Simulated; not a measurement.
With plane-wave PAW PBEsol, CdNi3N in the anti-perovskite structure (Pm-3m) relaxes to a = 3.797 Å. Cd has 12 nearest neighbours from 2.69 Å (cuboctahedral); N has 6 nearest neighbours from 1.90 Å (octahedral). Against the elements it lies at -0.15 eV/atom, with no fitted shifts.

Electronic character: metallic (no gap). Gap from PBEsol with spin–orbit coupling: none (metallic). The magnetic state found is non-magnetic (starting moments vanished).

An equation-of-state fit gives a bulk modulus of 211 GPa. The relaxed-ion elastic constants in GPa are C11 = 335, C12 = 149, C44 = 65.5. The elastic constants imply a Debye temperature near 432 K. Bader charges are Cd +0.21, Ni +0.32, N -1.16 e.

The workflow started from an entry of the Crystallography Open Database (COD). Whether it is the stable phase at ambient conditions was not checked. The PBEsol relaxation kept the symmetry of its start; its stability against distortions is not shown here. The workflow began spin-polarised and lost its moments. As this level gives no gap, shear constants depend on the k-mesh and smearing (Fermi–Dirac, 0.1 eV here). The references are the lowest solids computed at this level, not always the standard phases (solids in place of the gases). Spin–orbit coupling is left out wherever it is not named.

Potentials: the later of the program's two PAW sets.
